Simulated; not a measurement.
WS$_{2}$:
```
CELL_PARAMETERS angstrom
      1.59391     0.92024     7.47571
     -1.59391     0.92024     7.47571
      0.00000    -1.84049     7.47571
ATOMIC_POSITIONS crystal
  W  0.99932 0.99932 0.99932
  S  0.59594 0.59594 0.59594
  S  0.73604 0.73604 0.73604
```

Relaxed with PBE. Special points in fractions of this cell's reciprocal vectors: Γ (0.000, 0.000, 0.000); T (0.500, 0.500, 0.500); H2 (0.823, 0.177, 0.500); H0 (0.500, -0.177, 0.177); L (0.500, 0.000, 0.000); S0 (0.338, -0.338, 0.000); S2 (0.662, 0.000, 0.338); F (0.500, 0.000, 0.500).

Q: List the band energies nearest the valence-band maximum at these points for PBE (plane waves, PAW).

A: In eV from the valence-band maximum; about four levels below and three above (degenerate sets whole), none deeper than 8.9 eV; points with the same levels are listed once.

```csv
k,below,above
Γ,-1.99 -1.79 -1.79 -0.40,2.70 2.70 2.85 2.85
T,-2.53 -1.79 -1.79 0.00,2.70 2.70 2.85 2.85
H2,-4.04 -3.41 -2.53 -0.19,1.66 3.16 3.84
L,-3.57 -2.24 -1.44 -1.11,2.66 3.08 3.92
S0,-4.04 -3.40 -2.53 -0.18,1.64 3.16 3.84
F,-3.56 -2.34 -1.45 -1.07,2.66 3.12 3.78
```

Space group R3m. The workflow started from a Materials Project entry (that database holds measured and hypothetical structures alike); the Crystallography Open Database files this formula in space group No. 160, but the cells were not matched. It is not the phase usual at ambient conditions (space group No. 194). The PBE relaxation kept the symmetry of its start; whether a distortion lowers the energy is not shown. The run is not spin-polarised. A crystal of weakly bound layers computed without a dispersion correction: the cell and the soft elastic constants depend strongly on that. Scalar-relativistic: spin–orbit coupling is off unless named, which matters more the heavier the elements.

Potentials: the later of the program's two PAW sets.
